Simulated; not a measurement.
Fe2OTe2:
```
Fe2OTe2
1.0
    3.86511     0.00000     0.00000
    0.00000     3.86511     0.00000
    0.00000     0.00000    34.00000
O Fe Te
1 2 2
Cartesian
  0.00000   0.00000  17.00000
  1.93256   0.00000  17.00000
  0.00000   1.93256  17.00000
  1.93256   1.93256  18.90205
  1.93256   1.93256  15.09795
```
The run is spin-polarised; directions of the spins, atom by atom: 0 ↑ ↑ 0 0.
The layer is periodic in x and y and isolated along z.

Relaxed with PBE.

Problem. All from plane-wave PAW PBE, unless another level is named. Give the electronic character.

Solution. metallic.

Problem. And the work function?

Solution. 4.62 eV.

Space group P4/mmm (V2Se2O-type). The layer was typed in or built on a layer type; whether it exists free-standing was not checked. Symmetry was held in the PBE relaxation; its stability against distortions is not shown here. Magnetic state: ferromagnetic, chosen from 5 collinear starts compared on coarse meshes (ties went to the first, and starts can fall back to one state), not a proven ground state. No Hubbard U is applied. The compound may be a true metal, but semilocal functionals without U, or a wrong spin order, can also close a gap. Scalar-relativistic: spin–orbit coupling is off unless named, which matters more the heavier the elements.

Potentials: the later of the program's two PAW sets.
